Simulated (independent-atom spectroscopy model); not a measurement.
## X-ray reflectivity of BN / Cr / Si

Simulated: specular X-ray reflectivity by Parratt recursion with Névot-Croce roughness and Henke factors; no beam divergence or background; θ is the grazing angle of incidence, not 2θ. Photon energy 10000 eV; layers from the top.

| layer | density (g/cm³) | thickness (nm) | roughness of its top (nm) |
| --- | --- | --- | --- |
| BN | 1.97 | 15 | 0.88 |
| Cr | 6.34 | 6.43 | 0.54 |
| Si | 2.33 | substrate | 0.55 |

```
θ (°)  log₁₀ R
 0.09     0.00
 0.13     0.00
 0.17    -0.01
 0.21    -0.22
 0.25    -0.53
 0.29    -0.56
 0.33    -0.77
 0.37    -1.18
 0.41    -1.50
 0.45    -1.61
 0.49    -1.87
 0.53    -2.45
 0.57    -3.65
 0.61    -4.49
 0.65    -5.40
 0.69    -3.48
 0.73    -3.00
 0.77    -2.92
 0.81    -3.07
 0.85    -3.25
 0.89    -3.26
 0.93    -3.29
 0.97    -3.49
 1.01    -3.89
 1.05    -4.42
 1.09    -4.83
 1.13    -5.43
 1.17    -5.38
 1.21    -4.71
 1.25    -4.50
 1.29    -4.49
 1.33    -4.51
 1.37    -4.48
 1.41    -4.50
 1.45    -4.62
 1.49    -4.83
 1.53    -5.10
 1.57    -5.36
 1.61    -5.72
 1.65    -6.37
```

The reflectivity stays below one half from 0.25° on. Away from its ends the grid shows 2 minima deeper than 0.02 in log₁₀ R, and log₁₀ R is -6.4 at 1.65°.
